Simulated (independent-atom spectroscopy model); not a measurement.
**X-ray reflectivity of CdTe / InP**

Model calculation of the specular X-ray reflectivity by Parratt recursion with Névot-Croce roughness and Henke factors; no beam divergence or background; θ is the grazing angle of incidence, not 2θ. Photon energy 8047.8 eV; layers from the top.

```csv
layer,density (g/cm³),thickness (nm),roughness of its top (nm)
CdTe,5.53,1.65,0.22
InP,4.81,substrate,0.23
```

(θ (°), log₁₀ R): (0.100, -0.03), (0.150, -0.05), (0.200, -0.07), (0.250, -0.12), (0.300, -0.37), (0.350, -1.01), (0.400, -1.39), (0.450, -1.68), (0.500, -1.91), (0.550, -2.10), (0.600, -2.27), (0.650, -2.43), (0.700, -2.56), (0.750, -2.69), (0.800, -2.80), (0.850, -2.91), (0.900, -3.01), (0.950, -3.10), (1.000, -3.19), (1.050, -3.28), (1.100, -3.36), (1.150, -3.44), (1.200, -3.51), (1.250, -3.59), (1.300, -3.66), (1.350, -3.73), (1.400, -3.80), (1.450, -3.87), (1.500, -3.93), (1.550, -4.00), (1.600, -4.06), (1.650, -4.12), (1.700, -4.19), (1.750, -4.25), (1.800, -4.31), (1.850, -4.37), (1.900, -4.43), (1.950, -4.49), (2.000, -4.55), (2.050, -4.61), (2.100, -4.67), (2.150, -4.73), (2.200, -4.79), (2.250, -4.85), (2.300, -4.91), (2.350, -4.96), (2.400, -5.02), (2.450, -5.07), (2.500, -5.12), (2.550, -5.18)

The reflectivity stays below one half from 0.3° on. Away from its ends the grid shows no minima deeper than 0.02 in log₁₀ R, and log₁₀ R is -5.2 at 2.55°.
